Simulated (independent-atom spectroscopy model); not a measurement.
**Li₄Mn₂Fe₃Sb₃O₁₆: X-ray fluorescence**

Material: Li₄Mn₂Fe₃Sb₃O₁₆, density 4.717 g/cm³ (from a DFT-relaxed cell). Calculated with the Sherman equation for a thick sample under monochromatic light: primary fluorescence only, ideal detector. Only a fixed set of main lines is modelled (Kα, Kβ; from Sc Lℓ, Lη, Lα, Lβ1-4,6,15, Lγ1-3; from Gd Mα and Mβ, which are rough), and Siegbahn partners within 80 eV are merged at their weighted mean. Lines under 1 keV or 0.3 % are left out.

Conditions: 59.54 keV photons, incidence 45°, take-off 45° from the surface.

```
energy (keV)  assignment  relative intensity  depth (μm)
       3.604    Sb Lα1,2                0.37         5.0
      26.111      Sb Kα2                52.6         130
      26.359      Sb Kα1               100.0         140
      29.710    Sb Kβ1,3                35.3         170
      30.393      Sb Kβ2                 7.1         180
```

The depth is the 1/e sampling depth of each line in this geometry.

No peak is listed for Li, Mn, Fe, O: its lines are not excited, lie outside the range or fall under the cut.
